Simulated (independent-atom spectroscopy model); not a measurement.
## YFe₃: neutron scattering length density

Material: YFe₃, density 6.871 g/cm³ (from a DFT-relaxed cell). Computed from tabulated neutron scattering lengths and cross sections; absorption goes as the wavelength, and magnetic scattering is left out.

Wavelength 4 Å.

| Item | Value |
| --- | --- |
| Scattering length density | 5.82 × 10⁻⁶ Å⁻² |
| Critical q | 0.0171 Å⁻¹ |
| Absorption coefficient | 0.322 cm⁻¹ |
| Incoherent coefficient | 0.0218 cm⁻¹ |
| N × coherent cross section (no crystal structure) | 0.665 cm⁻¹ |
| 1/e length, absorption and incoherent | 29.1 mm |
| X-ray scattering length density at Cu Kα (rₑNΣf₁, Henke) | 51.5 × 10⁻⁶ Å⁻² |
